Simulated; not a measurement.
O (α-O2) was relaxed and computed twice (plane waves, PAW), once with PBEsol and once with r²SCAN+D4.

```tsv
	run 1	run 2
cell	a = 4.5486 Å, b = 3.4377 Å, c = 4.3440 Å, α = γ = 90.00°, β = 120.19°	a = 3.486 Å, b = 3.505 Å, c = 4.508 Å, α = 90.00°, β = 109.65°, γ = 90.00°
gap (eV)	2.62	1.17
spin order and moments (μB)	antiferromagnetic; net 0.00 per atom; largest site about 1.0	antiferromagnetic; net 0.00 per atom; largest site about 0.7
```

Problem. Which run used which functional?

Solution. Run 1 is r²SCAN+D4, run 2 is PBEsol.

Spin orders computed, not proven ground states: O, α-O2 with r²SCAN+D4 antiferromagnetic; O, α-O2 with PBEsol antiferromagnetic. Gas or liquid at ambient conditions: O, α-O2. Weakly bound layers, chains or molecules computed without a dispersion correction, so cells and soft constants are ill determined: O, α-O2 with PBEsol. All cells were relaxed under the symmetry of their starts (and spin orders); stability against distortions was not tested throughout.

Potentials: the earlier of the program's two PAW sets. The files were generated under PBE; for other functionals the program regenerates the frozen cores, and for LDA and PBEsol the local potential too.

The program is a plane-wave DFT code.
